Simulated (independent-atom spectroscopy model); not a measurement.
Calculated: specular X-ray reflectivity by Parratt recursion with Névot-Croce roughness and Henke factors; no beam divergence or background; θ is the grazing angle of incidence, not 2θ. Photon energy 6930.3 eV (λ = 1.7890 Å).

Q: A film of ZrN lies on Si (density 2.33 g/cm³, roughness 0.49 nm). What thickness, density and surface roughness give this curve?

(θ (°), log₁₀ R): (0.100, -0.01), (0.150, -0.02), (0.200, -0.03), (0.250, -0.05), (0.300, -0.12), (0.350, -0.21), (0.400, -0.34), (0.450, -0.54), (0.500, -0.84), (0.550, -1.24), (0.600, -1.81), (0.650, -2.49), (0.700, -2.46), (0.750, -2.18), (0.800, -2.07), (0.850, -2.08), (0.900, -2.18), (0.950, -2.35), (1.000, -2.62), (1.050, -3.00), (1.100, -3.45), (1.150, -3.56), (1.200, -3.30), (1.250, -3.11), (1.300, -3.03), (1.350, -3.03), (1.400, -3.11), (1.450, -3.26), (1.500, -3.48), (1.550, -3.79), (1.600, -4.13), (1.650, -4.21), (1.700, -4.02), (1.750, -3.85), (1.800, -3.75), (1.850, -3.74), (1.900, -3.79), (1.950, -3.90), (2.000, -4.08), (2.050, -4.32), (2.100, -4.58), (2.150, -4.70), (2.200, -4.61), (2.250, -4.47), (2.300, -4.38), (2.350, -4.34), (2.400, -4.37), (2.450, -4.45), (2.500, -4.59), (2.550, -4.77)

A: The curve was made with thickness 9.76 nm, density 6.43 g/cm³ and roughness 0.29 nm. In a fit the fringe spacing fixes the thickness, the fringe contrast, and the critical angle where the film's is the higher one, the density, and the decay at high angle the roughness. Three successive clear minima on this grid, from 1.15° to 2.15°, give λ/(2Δsin θ) ≈ 10 nm without a refraction correction.
